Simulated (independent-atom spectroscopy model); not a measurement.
**X-ray reflectivity of Sc / Si**

Calculated: specular X-ray reflectivity by Parratt recursion with Névot-Croce roughness and Henke factors; no beam divergence or background; θ is the grazing angle of incidence, not 2θ. Photon energy 17479.3 eV; layers from the top.

```csv
layer,density (g/cm³),thickness (nm),roughness of its top (nm)
Sc,2.69,10.6,0.15
Si,2.33,substrate,0.77
```

(θ (°), log₁₀ R): (0.090, -0.02), (0.130, -1.06), (0.170, -1.77), (0.210, -2.33), (0.250, -2.64), (0.290, -2.84), (0.330, -3.09), (0.370, -3.36), (0.410, -3.58), (0.450, -3.70), (0.490, -3.82), (0.530, -3.98), (0.570, -4.16), (0.610, -4.28), (0.650, -4.36), (0.690, -4.46), (0.730, -4.59), (0.770, -4.70), (0.810, -4.79), (0.850, -4.86), (0.890, -4.95), (0.930, -5.04), (0.970, -5.13), (1.010, -5.20), (1.050, -5.27), (1.090, -5.35), (1.130, -5.42), (1.170, -5.49), (1.210, -5.56), (1.250, -5.62), (1.290, -5.69), (1.330, -5.75), (1.370, -5.81), (1.410, -5.87), (1.450, -5.93), (1.490, -5.99), (1.530, -6.05), (1.570, -6.10), (1.610, -6.16), (1.650, -6.22), (1.690, -6.27), (1.730, -6.32), (1.770, -6.38), (1.810, -6.43), (1.850, -6.48), (1.890, -6.53), (1.930, -6.58), (1.970, -6.63), (2.010, -6.68), (2.050, -6.73), (2.090, -6.78), (2.130, -6.83), (2.170, -6.88), (2.210, -6.93), (2.250, -6.97), (2.290, -7.02), (2.330, -7.07), (2.370, -7.12), (2.410, -7.16), (2.450, -7.21)

The reflectivity stays below one half from 0.13° on. Away from its ends the grid shows no minima deeper than 0.02 in log₁₀ R, and log₁₀ R is -7.2 at 2.45°.
